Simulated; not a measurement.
**From formation energies to a reaction energy: Ta2Al3N5**

The calculation used DFT PBE, scalar-relativistic, plane waves, PAW. All cells share a 420 eV cutoff and Γ-centred k meshes spaced at most about 0.3 Å⁻¹ (about 0.25 or finer for metals, 2π included). No spin polarisation.

The zero of energy is the elements' standard structures at the same level (N₂ as a molecule); no fitted shifts are applied.

Temperature and zero-point effects are left out. These runs have no spin–orbit coupling, which can matter for Ta.

A trial structure of Ta2Al3N5 (reached from: Ta and Al ordered on tungsten carbide sites; relaxed: space group P-6m2 (No. 187), a = 2.901 Å, c = 13.536 Å) has a formation energy of -0.777 eV/atom. At its composition the lowest mixture among the elements and 11 reference phases computed alike (others may be missing) consists of these:

| phase | source | ΔE_f (eV/atom) |
| --- | --- | --- |
| AlN (P6_3mc) | COD | -1.368 |
| TaN (P-62m) | Materials Project | -1.164 |

**Question.** Write the balanced decomposition and find its energy per atom, per formula unit and per mole of formula units.

**Answer.** Balancing Ta, Al and N gives Ta2Al3N5 → 3 AlN + 2 TaN. The left side holds 10 atoms, and the products take 6/10 (AlN) and 4/10 (TaN) of them. The mixture therefore lies at 6/10 × (-1.368) + 4/10 × (-1.164) = -1.286 eV/atom. The reaction energy is -1.286 − (-0.777) = -0.509 eV/atom. Times 10 atoms that is -5.090 eV per Ta2Al3N5, and times 96.485 it is -491 kJ per mole of Ta2Al3N5. Decomposition is downhill, so the trial structure is unstable against this mixture.
